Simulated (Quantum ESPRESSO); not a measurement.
Field gradients of BaClF from the PAW reconstruction of the field gradient on a scalar-relativistic PBE ground state (a modified build of Quantum ESPRESSO, JTH datasets). The input of pw.x:

```
&CONTROL
  calculation = 'scf'
  prefix = 'x'
  pseudo_dir = './pseudo'
  outdir = './out'
  tprnfor = .true.
/
&SYSTEM
  ibrav = 0
  nat = 6
  ntyp = 3
  ecutwfc = 50
  ecutrho = 200
  occupations = 'fixed'
  nbnd = 28
/
&ELECTRONS
  conv_thr = 1e-11
/
ATOMIC_SPECIES
Ba 137.327 Ba.GGA_PBE-JTH.UPF
Cl 35.450 Cl.GGA_PBE-JTH.UPF
F 18.998 F.GGA_PBE-JTH.UPF
CELL_PARAMETERS angstrom
    4.396218450000     0.000000000000     0.000000000000
    0.000000000000     4.396218450000     0.000000000000
    0.000000000000     0.000000000000     7.353779700000
ATOMIC_POSITIONS crystal
Ba     0.000000000000     0.500000000000     0.793717961100
Ba     0.500000000000     0.000000000000     0.206282038900
Cl     0.500000000000     0.000000000000     0.645726837500
Cl     0.000000000000     0.500000000000     0.354273162500
F      0.000000000000     0.000000000000     0.000000000000
F      0.500000000000     0.500000000000     0.000000000000
K_POINTS automatic
5 5 3 0 0 0
```
The cell was made here from a computed Materials Project entry: strained by +1 % along the unique axis and by -0.5 % across it, atoms relaxed (PBE without dispersion, pw.x of Quantum ESPRESSO, symmetry kept). The parent is BaClF in P4/nmm; whether this form has been observed was not checked. Stability against distortions was not tested.

Vzz is the sum of three terms, each taken along its main axis: the smooth valence density, the ions (nucleus and frozen core) with the augmentation charges of all other spheres, and the all-electron minus smooth density in the atom's own sphere. The split hangs on the datasets.  Cores are frozen. Against all-electron runs on small test molecules, this scheme's |Vzz| missed by −3 to −9 % on Cl, −6 to +4 % (−29 % in KF) on F. Ba had no test against all-electron runs. Spin–orbit coupling is left out, a limit on Ba.

```
site             smooth valence density  ions and other spheres  own sphere  Vzz (a.u.)
---------------  ----------------------  ----------------------  ----------  ----------
Ba (atoms 1, 2)                   0.028                  -0.029           …           …
Cl (atoms 3, 4)                  -0.067                   0.058           …           …
F (atoms 5, 6)                    0.108                  -0.101           …           …
```

Problem. Complete the blanks.

Solution. 
- Ba (atoms 1, 2), own sphere: -0.020
- Ba (atoms 1, 2), Vzz (a.u.): -0.021
- Cl (atoms 3, 4), own sphere: -0.120
- Cl (atoms 3, 4), Vzz (a.u.): -0.129
- F (atoms 5, 6), own sphere: 0.034
- F (atoms 5, 6), Vzz (a.u.): 0.041
